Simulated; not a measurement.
A geometry of BaF2 away from equilibrium: step 2 of the relaxation of a generated cell, BaF2 built in the AFLOW prototype A2B_tP6_129_ac_c (C38, as in Cu2Sb). Level of theory: PBE (plane waves to 420 eV, PAW, scalar-relativistic). Γ-centred k-mesh 6×6×4 on the run's cell (coarser than for final values), Fermi–Dirac smearing 0.05 eV.

```
CELL_PARAMETERS angstrom
      4.13504     0.00000     0.00000
      0.00000     4.13504     0.00000
      0.00000     0.00000     6.22842
ATOMIC_POSITIONS crystal
  F  0.00000 0.00000 0.00000
  F  0.50000 0.50000 0.00000
  F  0.50000 0.00000 0.28822
  F  0.00000 0.50000 0.71178
  Ba 0.50000 0.00000 0.73148
  Ba 0.00000 0.50000 0.26852
```

### Question
What forces act on the atoms (eV/Å)?

### Answer
```
atom    Fx    Fy     Fz
----  ----  ----  -----
F1    0.00  0.00   0.00
F2    0.00  0.00   0.00
F3    0.00  0.00   1.79
F4    0.00  0.00  -1.79
Ba5   0.00  0.00   2.31
Ba6   0.00  0.00  -2.31
```

### Question
What is the pressure?

### Answer
-0.4 GPa, compression positive.

### Question
How far above the relaxed end point is this geometry?

### Answer
0.22 eV/atom; the path ends in P4/nmm (No. 129).

No spin polarisation in the result.

The run could not lose the symmetry of its start: the end is stationary, and may be a saddle point rather than a minimum.

The end of the path is a generated cell of BaF2: the first start was made by placing the elements on the sites of a structure type, and the end was not matched to a known phase here, so it may be hypothetical. Known forms of BaF2 include space group No. 225.
